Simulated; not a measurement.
Q: HfBrN in space group Pmmn (No. 59; Br on 2a, N on 2a, Hf on 2b) is relaxed with PBE in a plane-wave PAW code. What lattice parameters of the conventional cell result?

A: a = 3.583 Å, b = 4.142 Å, c = 9.785 Å.

Q: Give the free coordinates with the occupied sites.

A: In one choice of origin and axes:

```csv
atom,site,symmetry,x,y,z
Br,2a,mm2,0.0000,0.0000,0.6980
N,2a,mm2,0.0000,0.0000,0.0315
Hf,2b,mm2,0.0000,0.5000,0.0881
```

Q: Is it a metal or does it have a gap at this level?

A: A gap of 2.10 eV.

The workflow started from an entry of the Crystallography Open Database (COD). Its standing as an ambient phase is unchecked. The PBE relaxation kept the symmetry of its start; its stability against distortions is not shown here. No spin polarisation was allowed. A crystal of weakly bound layers computed without a dispersion correction: the cell and the soft elastic constants depend strongly on that. Scalar-relativistic: spin–orbit coupling is off unless named, which matters more the heavier the elements.

Potentials: the later of the program's two PAW sets.
